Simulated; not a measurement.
In PBE in a plane-wave PAW code, Ga3Ni2 in the La2O3 or Ni2Al3 type structure (P-3m1) relaxes to a = 4.077 Å, c = 4.917 Å. Against the elements it lies at -0.41 eV/atom, with no fitted shifts.

Electronic character: metallic (no gap).

The first step of the workflow began from a Materials Project structure, measured or hypothetical; the Crystallography Open Database files this formula in space group No. 164, but the cells were not matched. Whether it is the stable phase at ambient conditions was not checked. The cell was relaxed with PBE under the symmetry of its start; whether a distortion lowers the energy is not shown. The run is not spin-polarised. Axis ratios of metals converge slowly with the k-mesh, so a and c are less sure than the volume. The references are the lowest solids computed at this level, not always the standard phases. Spin–orbit coupling is left out wherever it is not named.

Potentials: the earlier of the program's two PAW sets.
